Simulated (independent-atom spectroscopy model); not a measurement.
X-ray reflectivity of Nb₂O₅ / Si

Calculated: specular X-ray reflectivity by Parratt recursion with Névot-Croce roughness and Henke factors; no beam divergence or background; θ is the grazing angle of incidence, not 2θ. Photon energy 17479.3 eV; layers from the top.

```
layer  density (g/cm³)  thickness (nm)  roughness of its top (nm)
Nb₂O₅             4.58            22.8                       0.13
   Si             2.33       substrate                       0.28
```

(θ (°), log₁₀ R): (0.070, -0.01), (0.090, -0.01), (0.110, -0.02), (0.130, -0.08), (0.150, -0.69), (0.170, -1.36), (0.190, -1.20), (0.210, -1.81), (0.230, -2.32), (0.250, -1.89), (0.270, -2.04), (0.290, -2.70), (0.310, -2.79), (0.330, -2.44), (0.350, -2.55), (0.370, -3.12), (0.390, -3.29), (0.410, -2.89), (0.430, -2.92), (0.450, -3.35), (0.470, -3.76), (0.490, -3.31), (0.510, -3.21), (0.530, -3.51), (0.550, -4.07), (0.570, -3.72), (0.590, -3.50), (0.610, -3.66), (0.630, -4.18), (0.650, -4.14), (0.670, -3.79), (0.690, -3.81), (0.710, -4.20), (0.730, -4.52), (0.750, -4.11), (0.770, -4.00), (0.790, -4.23), (0.810, -4.71), (0.830, -4.47), (0.850, -4.21)

The reflectivity stays below one half from 0.15° on. Away from its ends the grid shows 9 minima deeper than 0.02 in log₁₀ R, and log₁₀ R is -4.2 at 0.85°.
